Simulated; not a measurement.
# How the vibrations of Ti$_{2}$Co change with volume

Level of theory: DFT PBEsol, scalar-relativistic, plane waves, PAW. Settings: 420 eV plane-wave cutoff, Γ-centred 10×10×10 mesh, Gaussian smearing of 0.20 eV. Collinear spin, site moments 0.0, 0.0, 0.0, 0.0, 1.0, 1.0 μB. Phonons by linear response, acoustic sum rule imposed.

Relaxed structure:
```cif
data_structure
_symmetry_space_group_name_H-M 'P 1'
_symmetry_Int_Tables_number 1
_cell_length_a 4.9369
_cell_length_b 4.9369
_cell_length_c 4.9369
_cell_angle_alpha 60.000
_cell_angle_beta 60.000
_cell_angle_gamma 60.000
_cell_volume 85.08
loop_
_atom_site_label
_atom_site_type_symbol
_atom_site_fract_x
_atom_site_fract_y
_atom_site_fract_z
_atom_site_occupancy
Ti1 Ti 0.12500 0.12500 0.12500 1
Ti2 Ti 0.62500 0.12500 0.12500 1
Ti3 Ti 0.12500 0.12500 0.62500 1
Ti4 Ti 0.12500 0.62500 0.12500 1
Co1 Co 0.50000 0.50000 0.50000 1
Co2 Co 0.75000 0.75000 0.75000 1
```

In a metal, frequencies depend on the k mesh and the smearing, soft modes most.

Cells at 0.98 and 1.02 times the equilibrium volume were relaxed in shape and atoms as far as symmetry leaves them free; γ = −d ln ν / d ln V, modes matched by rank.

Question: Give the optical frequencies at Γ (cm⁻¹) at the three volumes and the mode Grüneisen parameters.

Answer:
| 0.98 V | V | 1.02 V | γ | degeneracy |
| --- | --- | --- | --- | --- |
| 144i | 143i | 142i | – | 3 |
| 104i | 104i | 104i | – | 2 |
| 127 | 120 | 113 | 3.02 | 3 |
| 147 | 139 | 131 | 2.94 | 3 |
| 264 | 263 | 261 | 0.35 | 3 |
| 460 | 450 | 439 | 1.14 | 1 |

i marks imaginary modes: the cell is unstable against these displacements at all three volumes, and γ isn't given for them.

Question: What pressures hold the two strained cells, and what bulk modulus follows?

Answer: 2.43 GPa at 0.98 V and -2.19 GPa at 1.02 V, so B = −dP/d ln V ≈ 115 GPa.

Wall time of the runs, where recorded: PBEsol single point (2 runs, 6 atoms), 16 to 17 s each on 2 threads of Intel Xeon Platinum 8488C (Sapphire Rapids); PBEsol cell relaxation (6 atoms), 74 s on 2 threads of virtual AMD Turin (Zen 5); PBEsol phonon run (2 runs), 13 min each on 2 threads of Intel Xeon Platinum 8488C (Sapphire Rapids). Launch command: `dft run input.yaml --threads 2 --pin off --max-ram 6144MiB --backend cpu --events-out ev --progress --plain --runs-dir out`. This isn't a like-for-like benchmark. The hosts were shared with other jobs. The program was a development build.
